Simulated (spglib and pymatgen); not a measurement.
Space group Pnnm (No. 58); a = 4.644 Å, b = 4.735 Å, c = 3.092 Å, α = β = γ = 90.00°

```
atom  site  symmetry       x       y       z
----  ----  --------  ------  ------  ------
Mg      2a     ..2/m  0.0000  0.0000  0.0000
F       4g       ..m  0.2858  0.3202  0.0000
```

Task: Do the factor-group analysis of the Γ-point phonons.

Result: Point group mmm, 6 atoms in the primitive cell, 18 modes. Γ = 2Ag + 2B1g + B2g + B3g + 2Au + 2B1u + 4B2u + 4B3u. Acoustic: B1u + B2u + B3u. IR active: B1u + 3B2u + 3B3u. Raman active: 2Ag + 2B1g + B2g + B3g. Silent: 2Au. (Labels as in phonopy's character tables, standard setting.)

Structure: Materials Project mp-1072956, relaxed with DFT. Worked out with spglib and pymatgen to 0.01 Å.
